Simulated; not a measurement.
A starting guess for I:

```
CELL_PARAMETERS angstrom
      3.63503    -2.39502     0.00000
      3.63503     2.39502     0.00000
      0.00000     0.00000     9.79344
ATOMIC_POSITIONS crystal
  I  0.85070 0.14930 0.88440
  I  0.35070 0.64930 0.61560
  I  0.14930 0.85070 0.11560
  I  0.64930 0.35070 0.38440
```

### Question
What pressure and largest force component does DFT-r²SCAN with PAW potentials find here?

### Answer
1.2 GPa and 0.56 eV/Å.

### Question
Cell and atoms are relaxed under the start's symmetry. What changes?

### Answer
The volume grows by 3.8 % and the energy changes by -19 meV/atom; space group Cmce. Structure at the end of this first relaxation, on a coarse k-mesh:
```
CELL_PARAMETERS angstrom
      3.87263    -2.32203     0.00000
      3.87263     2.32203     0.00000
      0.00000     0.00000     9.84249
ATOMIC_POSITIONS crystal
  I  0.84426 0.15574 0.87996
  I  0.34426 0.65574 0.62004
  I  0.15574 0.84426 0.12004
  I  0.65574 0.34426 0.37996
```

Symmetry was held in the r²SCAN relaxation. A crystal of weakly bound molecules computed without a dispersion correction: the cell and the soft elastic constants depend strongly on that. Spin–orbit coupling is left out wherever it is not named.

Potentials: the later of the program's two PAW sets.
